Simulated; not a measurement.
Al₂O₃:
```yaml
crystal:
  lattice:
    - [2.91808, 0.00000, 0.00000]
    - [-1.45904, 2.52713, 0.00000]
    - [0.00000, 0.00000, 35.00000]
  atoms:
    - { symbol: O, position: [0.66667, 0.33333, 0.43951] }
    - { symbol: Al, position: [0.00000, 0.00000, 0.45698] }
    - { symbol: O, position: [0.00000, 0.00000, 0.50524] }
    - { symbol: Al, position: [0.33333, 0.66667, 0.54193] }
    - { symbol: O, position: [0.66667, 0.33333, 0.56049] }
```
The layer is periodic in x and y and isolated along z.

Relaxed with r²SCAN+D4. Independent particles, no excitons; A = (ω/c) L ε₂ for a thin sheet at normal incidence, 0.1 eV broadening.

Task: Tabulate the absorbance from r²SCAN+D4 (plane waves, PAW).

Result: 

| E (eV) | A xx (%) |
|---|---|
| 0.2 | 0.0 |
| 0.4 | 0.0 |
| 0.6 | 0.0 |
| 0.8 | 0.0 |
| 1.0 | 0.0 |
| 1.2 | 0.0 |
| 1.4 | 0.0 |
| 1.6 | 0.0 |
| 1.8 | 0.0 |
| 2.0 | 0.0 |
| 2.2 | 0.0 |
| 2.4 | 0.0 |
| 2.6 | 0.0 |
| 2.8 | 0.0 |
| 3.0 | 0.0 |
| 3.2 | 0.0 |
| 3.4 | 0.0 |
| 3.6 | 0.0 |
| 3.8 | 0.1 |
| 4.0 | 0.7 |
| 4.2 | 0.7 |
| 4.4 | 0.7 |
| 4.6 | 0.6 |
| 4.8 | 0.7 |
| 5.0 | 0.6 |
| 5.2 | 0.6 |
| 5.4 | 0.7 |
| 5.6 | 1.1 |
| 5.8 | 1.6 |
| 6.0 | 1.4 |
| 6.2 | 1.7 |
| 6.4 | 2.0 |
| 6.6 | 1.2 |
| 6.8 | 1.0 |
| 7.0 | 0.9 |
| 7.2 | 1.1 |
| 7.4 | 1.4 |
| 7.6 | 1.4 |
| 7.8 | 1.5 |
| 8.0 | 2.6 |

Space group P3m1 (polar In2Se3 (zinc-blende-like)-type). The layer was typed in or built on a layer type; whether it exists free-standing was not checked. The cell was relaxed with r²SCAN+D4 under the symmetry of its start; its stability against distortions is not shown here.

Potentials: the later of the program's two PAW sets.
